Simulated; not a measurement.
ZnPbO₃:
```
ZnPbO3
1.0
    2.71659     1.56843     4.77827
   -2.71659     1.56843     4.77827
    0.00000    -3.13685     4.77827
Zn Pb O
2 2 6
Direct
  0.50104   0.50104   0.50104
  0.00104   0.00104   0.00104
  0.21932   0.21932   0.21932
  0.71932   0.71932   0.71932
  0.80277   0.12837   0.39921
  0.39921   0.80277   0.12837
  0.12837   0.39921   0.80277
  0.89921   0.62837   0.30277
  0.62837   0.30277   0.89921
  0.30277   0.89921   0.62837
```

Relaxed with PBEsol. Special points in fractions of this cell's reciprocal vectors: Γ (0.000, 0.000, 0.000); T (0.500, 0.500, 0.500); H2 (0.762, 0.238, 0.500); H0 (0.500, -0.238, 0.238); L (0.500, 0.000, 0.000); S0 (0.369, -0.369, 0.000); S2 (0.631, 0.000, 0.369); F (0.500, 0.000, 0.500).

Problem. List the band energies nearest the Fermi level at these points for PBEsol with spin–orbit coupling in a plane-wave PAW code.

Solution. In eV from the Fermi level; about four levels below and three above (degenerate sets whole), none deeper than 8.9 eV; points with the same levels are listed once.

```json
[
 {"k": "Γ", "below": "-0.05 -0.05 -0.02 -0.02", "above": "3.00 3.00 5.44 5.44"},
 {"k": "T", "below": "-0.42 -0.42 -0.42 -0.42", "above": "2.28 2.28 2.28 2.28"},
 {"k": "H2", "below": "-0.32 -0.32 -0.30 -0.30", "above": "2.56 2.56 2.58 2.58"},
 {"k": "L", "below": "-0.37 -0.37 -0.36 -0.36", "above": "2.28 2.28 2.29 2.29"},
 {"k": "S0", "below": "-0.38 -0.37 -0.21 -0.20", "above": "2.39 2.41 2.58"},
 {"k": "F", "below": "-0.42 -0.42 -0.10 -0.10", "above": "2.33 2.33 3.02 3.02"}
]
```

Space group R3c. The workflow started from a Materials Project entry (that database holds measured and hypothetical structures alike); the Crystallography Open Database copy checked does not list it. The structure is of the LiNbO₃ type, with Zn and Pb ordered on separate sites. Its standing as an ambient phase is unchecked. The cell was relaxed with PBEsol under the symmetry of its start; of distortions, only those at the zone centre were tested. A small band overlap can be real or an error of a semilocal functional. The Fermi level of a semimetal is unsure by some 0.05 eV on such meshes.

Potentials: the later of the program's two PAW sets.
